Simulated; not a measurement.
Formation energies at 0 K from r²SCAN (plane waves, PAW), against the elements in the same set-up, with no fitted corrections:

```tsv
phase	ΔH_f (eV/atom)
MnGe, P2_13 (Mn on 4a, Ge on 4a)	-0.060
Mn5Ge3, P6_3/mcm (Mn on 6g, Mn on 4d, Ge on 6g)	-0.196
MnGe2, I4/mcm (Mn on 4a, Ge on 8h)	0.07
```

**Question.** Into which mixture of these phases and the elements would MnGe2, I4/mcm (Mn on 4a, Ge on 8h) decompose, and roughly how far above it does it lie?

**Answer.** The lowest competing mixture is 0.53 Mn5Ge3 + 0.47 Ge (fractions of atoms) at about -0.10 eV/atom, so MnGe2 lies about 0.18 eV/atom above it and would decompose. The full set behind this holds at least three quarters of the ordered compounds of these elements in the selection from the Crystallography Open Database that was checked; others could change the result.

Spin orders computed, not proven ground states: MnGe2, I4/mcm (Mn on 4a, Ge on 8h) ferromagnetic; MnGe, P2_13 (Mn on 4a, Ge on 4a) ferromagnetic; Mn5Ge3, P6_3/mcm (Mn on 6g, Mn on 4d, Ge on 6g) ferromagnetic. Standing as an ambient phase not checked: MnGe2, I4/mcm (Mn on 4a, Ge on 8h); MnGe, P2_13 (Mn on 4a, Ge on 4a); Mn5Ge3, P6_3/mcm (Mn on 6g, Mn on 4d, Ge on 6g). All cells were relaxed under the symmetry of their starts (and spin orders); stability against distortions was not tested throughout. Scalar-relativistic: spin–orbit coupling is off unless named, which matters more the heavier the elements.

Potentials: the later of the program's two PAW sets.

Formation energies count from the lowest solids of the elements computed at the same level, not from gases.

The manganese reference at this level is a Cmcm phase, not α-Mn.
